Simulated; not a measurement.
MoTe2:
```
CELL_PARAMETERS angstrom
      6.21080     0.00000     0.00000
     -3.10540     5.37871     0.00000
      0.00000     0.00000    34.00000
ATOMIC_POSITIONS crystal
  Te 0.00000 0.65169 0.44360
  Te 0.34831 0.34831 0.44360
  Te 0.65169 0.00000 0.44360
  Mo 0.71406 0.71406 0.49710
  Mo 0.00000 0.28594 0.49710
  Mo 0.28594 0.00000 0.49710
  Te 0.00000 0.00000 0.55640
  Te 0.33333 0.66667 0.54687
  Te 0.66667 0.33333 0.54687
```
Free-standing layer in the xy plane with vacuum along z and no interaction between images.

Relaxed with PBE. Special points in fractions of this cell's reciprocal vectors: Γ (0.000, 0.000, 0.000); M (0.500, 0.000, 0.000); K (0.333, 0.333, 0.000).

Problem. List the band energies nearest the Fermi level at these points for PBE with spin–orbit coupling (plane waves, PAW).

Solution. In eV from the Fermi level; about four levels below and three above (degenerate sets whole), none deeper than 8.9 eV; points with the same levels are listed once.

```json
[
 {"k": "Γ", "below": "-0.69 -0.69 -0.17 -0.17", "above": "0.06 0.06 0.13 0.13"},
 {"k": "M", "below": "-0.68 -0.68 -0.57 -0.57", "above": "0.24 0.24 0.35 0.35"},
 {"k": "K", "below": "-0.87 -0.87 -0.80 -0.72 -0.72", "above": "0.11 0.11 0.36"}
]
```

Space group P31m (trimerised 1T (√3×√3)-type). The layer was typed in or built on a layer type; whether it exists free-standing was not checked. The cell was relaxed with PBE under the symmetry of its start; its stability against distortions is not shown here. No spin polarisation was allowed.

Potentials: the later of the program's two PAW sets.
